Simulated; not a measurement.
# Data sheet: Be₃N₂ (DFT)

Be$_{3}$N$_{2}$:
```xyz
5
Lattice="1.4175 0.8184 4.8523 -1.4175 0.8184 4.8523 0.0000 -1.6368 4.8523" Properties=species:S:1:pos:R:3 pbc="T T T"
Be     0.0000     0.0000     2.0539
Be     0.0000     0.0000     9.9329
Be     0.0000     0.0000    13.2628
N      0.0000     0.0000    11.5846
N      0.0000     0.0000     4.2437
```

Space group R3m (No. 160); conventional cell a = b = 2.8351 Å, c = 14.5568 Å, α = β = 90.00°, γ = 120.00°.

Method: the unnamed program at the PBEsol level (PAW). Structure relaxed to zero pressure with the same functional. Other levels are named where they apply.

### Cell and energy

- Volume per atom: 6.76 Å³
- Density: 2.71 g/cm³
- Formation energy from the elements (no fitted shifts): -1.10 eV/atom

### Electronic structure

* **Band gap**: 2.66 eV (indirect)
* **Valence-band maximum**: at Γ
* **Conduction-band minimum**: at F (3 equivalent valleys)
* **Smallest direct gap on the standard path**: 3.73 eV
* **Electron effective mass**: 0.23, 0.34, 0.59 mₑ (principal values)
* **Hole effective mass, band 1 of 2 at the edge**: 1.0 along x, 2.2 along z (mₑ)
* **Hole effective mass, band 2 of 2 at the edge**: 0.32 along x, 2.2 along z (mₑ)
* **HSE06 gap on the PBEsol cell**: 4.03 eV

### Mechanics

- Bulk modulus (Birch–Murnaghan fit) = 215 GPa
- Pressure derivative B′ = 3.6
- Elastic constants (relaxed ions, GPa) = C11 = 460, C12 = 133, C13 = 86.9, C14 = -3.9, C33 = 417, C44 = 154
- Mechanical stability = stable (all eigenvalues of C positive)
- Hill bulk and shear moduli = 216 and 163 GPa
- Young's modulus = 390 GPa
- Poisson's ratio = 0.20
- Debye temperature from the elastic constants = 1350 K
- Piezoelectric stress constants (proper, relaxed ions, C/m²) = e15 = e24 = 0.42, e16 = e21 = -0.55, e22 = 0.55, e31 = e32 = 0.86, e33 = -2.02

### Dielectric response

- Electronic dielectric constant ε∞ (DFPT): 4.62 (xx = yy), 5.15 (zz)
- Static dielectric constant ε0 (ions relaxed, cell fixed): 12.2 (xx = yy), 14.9 (zz)
- Born charges (a third of the trace): Be +1.63 to +1.86, N -2.74 to -2.40 e
- Largest static χ(2) component: 6.2 pm/V

### Phonons

- Highest zone-centre frequency (without LO–TO term): 938 cm⁻¹
- Zone-centre stability: no imaginary mode at Γ

The workflow started from a Materials Project entry (that database holds measured and hypothetical structures alike); the Crystallography Open Database copy checked does not list it. COD files the formula under space group No. 206. Whether it is the stable phase at ambient conditions was not checked. Symmetry was held in the PBEsol relaxation. Signs of piezoelectric constants follow the polarity of the cell as given. The references are the lowest solids computed at this level, not always the standard phases (solids in place of the gases).

Potentials: the later of the program's two PAW sets.
